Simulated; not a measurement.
A run. Input:

Input:
```yaml
crystal:
  lattice:
    - [0.0, 2.1642201242, 2.1642201242]
    - [2.1642201242, 0.0, 2.1642201242]
    - [2.1642201242, 2.1642201242, 0.0]
  atoms:
    - { symbol: Be, position: [0.25, 0.25, 0.25] }
    - { symbol: Be, position: [0.75, 0.75, 0.75] }
    - { symbol: C, position: [0.0, 0.0, 0.0] }
kpoints:
  mp_grid: { grid: [11, 11, 11] }
basis: { xc_grid: 2 }
hamiltonian:
  xc: pbe
  pseudopotentials: { kind: paw }
scf:
  occupations: { method: gaussian, width: 0.01 }
relax:
  f_tol: 0.01
  max_steps: 60
  cell: { stress_tol: 0.03 }
output: { eigenvalues: true }
```

Output (shortened):

```
Pseudopotential: Be, paw, valence charge 2
Pseudopotential: C, paw, valence charge 4
Functional definition: PBE
Crystal: 3 atoms, lattice volume = 20.274 Å³
Basis set: ecut = 420 eV, 411 PW (Γ), exchange–correlation on 48×48×48 points (8 copies of the dense FFT grid, shifted against one another)
Bands: 8, of which v1, the nominal top of the filled ones, is band 4 counted from 1 (3 counted from 0)
Symmetry: 48 space group operations
Space group: Fm-3m (ITA 225), of the structure as read, at distance tolerance 2.7e-5 Å
k-points: 56 of 1331
SCF iter   1: F=—  HF=-437.172168 eV  |F-HF|=—  |Δ(HF+E_count)|=         —  Δρ=6.54e-4  dr2=1.82e-5  ethr=1.77e-3  ⟨swp⟩=6.0  Hψ=3348  notcnv=0
preconditioner: auto → none
SCF iter   2: F=—  HF=-437.172370 eV  |F-HF|=—  |Δ(HF+E_count)|=   2.02e-4  Δρ=3.34e-4  dr2=5.13e-6  ethr=2.27e-7  ⟨swp⟩=2.3  Hψ=1313  notcnv=0
SCF iter   3: F=—  HF=-437.172349 eV  |F-HF|=—  |Δ(HF+E_count)|=   2.09e-5  Δρ=1.31e-4  dr2=3.78e-6  ethr=6.42e-8  ⟨swp⟩=2.0  Hψ=672  notcnv=0
SCF iter   4: F=—  HF=-437.172348 eV  |F-HF|=—  |Δ(HF+E_count)|=   1.12e-6  Δρ=3.57e-5  dr2=2.70e-7  ethr=4.73e-8  ⟨swp⟩=2.1  Hψ=623  notcnv=0
iter 5 did not close the SCF: its close was put off for the readings that it lacked (scf_convergence_deferred on its scf_iter line)
SCF iter   5: F=-437.172348 eV  HF=-437.172348 eV  |F-HF|=6.19e-9  |Δ(HF+E_count)|=   6.60e-8  Δρ=6.89e-6  dr2=9.55e-9  ethr=3.38e-9  ⟨swp⟩=2.3  Hψ=640  notcnv=0
SCF iter   6: F=-437.172348 eV  HF=-437.172348 eV  |F-HF|=3.31e-10  |Δ(HF+E_count)|=   1.82e-9  Δρ=1.60e-6  dr2=5.12e-10  ethr=1.19e-10  ⟨swp⟩=1.4  Hψ=1345  notcnv=0
SCF 1 converged in 6 iterations: F = -437.172348 eV  dr2 = 5.12e-10
relax step   1: F+E_penalty+E_count = -437.17234805 eV  Δ(F+E_penalty+E_count) = +0.000e0 eV  max|allowed force component| = 2.120e-17 eV/Å  Δτ_max = 0.0000 Å  P = +0.001 GPa  Ω = 20.274 Å³  (6 SCF iters, dr2 threshold 1.00e-7 eV, accepted)
Crystal: 3 atoms, lattice volume = 20.274 Å³
iter 1 solved again at ethr=1.71e-8 eV; its pass at ethr=3.10e-3 eV (dr2=1.37e-6 eV) is discarded
SCF iter   1: F=—  HF=-437.172381 eV  |F-HF|=—  |Δ(HF+E_count)|=         —  Δρ=1.31e-6  dr2=2.46e-10  ethr=1.71e-8  ⟨swp⟩=3.1  Hψ=4830  notcnv=0
preconditioner: auto → none
SCF iter   2: F=—  HF=-437.172348 eV  |F-HF|=—  |Δ(HF+E_count)|=   3.25e-5  Δρ=5.63e-7  dr2=4.59e-11  ethr=3.08e-12  ⟨swp⟩=2.5  Hψ=738  notcnv=0
SCF iter   3: F=—  HF=-437.172348 eV  |F-HF|=—  |Δ(HF+E_count)|=  2.96e-12  Δρ=2.44e-7  dr2=1.16e-11  ethr=1.00e-12  ⟨swp⟩=5.0  Hψ=1570  notcnv=0
SCF iter   4: F=-437.172348 eV  HF=-437.172348 eV  |F-HF|=2.84e-13  |Δ(HF+E_count)|=  2.61e-12  Δρ=9.01e-8  dr2=6.93e-13  ethr=1.00e-12  ⟨swp⟩=4.9  Hψ=1430  notcnv=0
SCF 2 converged in 4 iterations: F = -437.172348 eV  dr2 = 6.93e-13
relax step   2: F+E_penalty+E_count = -437.17234805 eV  Δ(F+E_penalty+E_count) = -2.166e-10 eV  max|allowed force component| = 2.776e-17 eV/Å  Δτ_max = 0.0000 Å  P = +0.001 GPa  Ω = 20.274 Å³  stress off target by 8.27e-4 GPa  SCF on the basis re-selected at …
basis re-selected at this cell: Δ(F+E_penalty+E_count) = -2.166e-10 eV, ΔP =  0.000 GPa vs the last step
the relaxation is at rest under the 48 symmetry operations that the run kept from its start: a minimum is not shown …
SCF converged after 4 iterations
Stability not checked: this state was not tested for a lower state beside it, because too few of the mixer's solves of this state at the end of the SCF gave a …
Free energy (F): -437.172348 eV
Harris-Foulkes:  -437.172348 eV  (|F-HF|=2.84e-13)
Internal energy: -437.172348 eV  (E = F + TS)
E sigma→0 (E₀):  -437.172348 eV
Fermi energy:    10.224525 eV
--- Per-component energies (eV) ---
  E_band       = 25.247126
  E_kinetic    = 135.310007
  E_local      = -87.333501  (includes V_loc(G=0)·N_el)
  E_nonlocal   = 35.299786
  E_hartree    = 27.454168
  E_xc         = -89.306522
  E_vxc        = -103.451253  (∫ρ·V_xc dr)
  E_paw        = -218.377377  (= ΣΔE_a)
  E_vpaw       = -9.486257  (= ΣTr[D̂ρ^β])
  E_aug_tail   = 0.000007  (compensation charges beyond the density's cutoff)
  E_ewald      = -240.218917
  E_smearing   =  0.000000  (= −TS)
  E_closure    =  0.000000  (closes the sum)
  Σ components = -437.172348   (vs F -437.172348, Δ=0.00e0)
  [band-id]    e_kinetic+e_local+e_nonlocal+2·e_hartree+e_vxc+e_vpaw+e_augmentation_tail = 25.247127   (vs E_band 25.247126, Δ=2.63e-7)
--- Forces (eV/Å), atoms counted from 1 ---
  atom   1  Be     0.00000000     0.00000000     0.00000000
  atom   2  Be     0.00000000     0.00000000     0.00000000
  atom   3  C      0.00000000     0.00000000     0.00000000
  max |Σ_I F_I| component: 8.33e-17 eV/Å
--- Stress (GPa, compression-positive) ---
        0.000827       0.000000       0.000000
        0.000000       0.000827       0.000000
        0.000000       0.000000       0.000827
  P = ⅓ Tr σ = 0.0008 GPa (0.008 kbar)
--- Band table (eV; the first three rows and the last of 56) ---
  k-point 0: bands = ["-5.4438", "9.5912", "9.5912", "9.5912", "13.7285", "13.7285", "13.7285", "16.3441"]
  k-point 1: bands = ["-5.3120", "8.4609", "9.3346", "9.3346", "14.1040", "14.1040", "14.4517", "16.6599"]
  k-point 2: bands = ["-4.9206", "6.3734", "8.8098", "8.8098", "14.8045", "14.8045", "15.3217", "17.5242"]
  k-point 55: bands = ["-1.5620", "2.9567", "3.5899", "4.3690", "14.9680", "17.8282", "18.9885", "19.6957"]
--- Relaxed structure (1 steps of the walk, 1 accepted, 1 SCFs on fresh bases) ---
  F+E_penalty+E_count = -437.17234805 eV   max|allowed force component| = 2.776e-17 eV/Å   (the final SCF, on the basis selected at the relaxed cell)
  cell:  # Å, volume = 20.2738 Å³
    - [0.0, 2.1642201242, 2.1642201242]
    - [2.1642201242, 0.0, 2.1642201242]
    - [2.1642201242, 2.1642201242, 0.0]
  atoms:
    - { symbol: Be, position: [0.25, 0.25, 0.25] }
    - { symbol: Be, position: [0.75, 0.75, 0.75] }
    - { symbol: C, position: [0.0, 0.0, 0.0] }
```

Cost: around 2.1 core-seconds (rough) on shared cores.

Symmetry was held in the PBE relaxation.

Potentials: the later of the program's two PAW sets.

The program is a plane-wave DFT code.
